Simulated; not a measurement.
Bi$_{2}$Te$_{3}$:
```yaml
crystal:
  lattice:
    - [2.20904, 1.27539, 10.76249]
    - [-2.20904, 1.27539, 10.76249]
    - [0.00000, -2.55078, 10.76249]
  atoms:
    - { symbol: Bi, position: [0.60312, 0.60312, 0.60312] }
    - { symbol: Bi, position: [0.39688, 0.39688, 0.39688] }
    - { symbol: Te, position: [0.78310, 0.78310, 0.78310] }
    - { symbol: Te, position: [0.21690, 0.21690, 0.21690] }
    - { symbol: Te, position: [0.00000, 0.00000, 0.00000] }
```

Relaxed with r²SCAN. Special points in fractions of this cell's reciprocal vectors: Γ (0.000, 0.000, 0.000); T (0.500, 0.500, 0.500); H2 (0.824, 0.176, 0.500); H0 (0.500, -0.176, 0.176); L (0.500, 0.000, 0.000); S0 (0.338, -0.338, 0.000); S2 (0.662, 0.000, 0.338); F (0.500, 0.000, 0.500).

### Question
List the band energies nearest the valence-band maximum at these points for DFT-r²SCAN with PAW potentials.

### Answer
In eV from the valence-band maximum; about four levels below and three above (degenerate sets whole), none deeper than 8.9 eV; points with the same levels are listed once.

| k | below | above |
|---|---|---|
| Γ | -1.36 -1.36 -0.66 -0.66 0.00 | 0.87 1.28 1.28 |
| T | -1.15 -0.76 -0.76 -0.23 | 1.05 1.47 1.47 |
| H2 | -2.45 -1.44 -0.77 -0.57 | 1.83 2.19 2.79 |
| L | -2.50 -1.68 -0.78 -0.51 | 1.21 1.88 2.93 |
| S0 | -2.63 -1.40 -0.86 -0.55 | 1.80 2.51 2.53 |
| F | -1.68 -1.40 -1.02 -0.95 | 1.64 1.80 2.36 |

Space group R-3m. The r²SCAN relaxation kept the symmetry of its start. A crystal of weakly bound layers computed without a dispersion correction: the cell and the soft elastic constants depend strongly on that. Spin–orbit coupling is left out wherever it is not named.

Potentials: the later of the program's two PAW sets.
